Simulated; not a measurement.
A generated cell, not matched to a known phase here, of KGaO3: Pm-3m (No. 221), cP5, cubic perovskite type; a = 3.9419 Å, b = 3.9419 Å, c = 3.9419 Å, α = 90.00°, β = 90.00°, γ = 90.00°; K 1a (0.000, 0.000, 0.000); Ga 1b (0.500, 0.500, 0.500); O 3c (0.000, 0.500, 0.500). Method: r2SCAN (plane waves to 500 eV, PAW, scalar-relativistic). Element references, the lowest calculated here: K (bcc, slightly distorted to C2/m), Ga (Cmce), O (C2/m, ferromagnetic, forced by one molecule a cell; α-O2 is antiferromagnetic); gases are represented by their molecular solids.

### Question
Predict the formation energy of this Pm-3m form of KGaO3 from the elements from r2SCAN.

### Answer
-1.15 eV/atom.

A lower structure of this composition may exist, and whether it forms at all is not checked here.

Static energies, no anion corrections, no zero-point energy. Values are rounded to 0.01 eV/atom. Not shown to be the ambient phase of their composition (a lower form may be missing, and a cell relaxed within its start's symmetry can be a saddle point): KGaO3 (Pm-3m). KGaO3 is ferromagnetic here, with 2 μB per cell, mainly on oxygen; K and Ga ran without spin; spin orders were not searched systematically.
